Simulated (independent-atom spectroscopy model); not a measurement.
Calculated from tabulated bound coherent scattering lengths (real part) and cross sections, with absorption scaled as 1/v; nuclear scattering only. For elements without stable isotopes the table gives one long-lived isotope.

Problem. Work out the neutron scattering length density of PaBr₃O (density 5.778 g/cm³).

Solution. With a formula mass of 486.8 g/mol there are N = 0.007148 formula units per Å³; 1 fm = 10⁻⁵ Å.

| element | atoms | b (fm) | atoms × b |
| --- | --- | --- | --- |
| Pa | 1 | 9.100 | 9.10 |
| Br | 3 | 6.790 | 20.37 |
| O | 1 | 5.805 | 5.80 |

The sum is 35.27 fm, so ρ = NΣb = 2.52 × 10⁻⁶ Å⁻², and total reflection ends at q = 4√(πρ) = 0.0113 Å⁻¹.
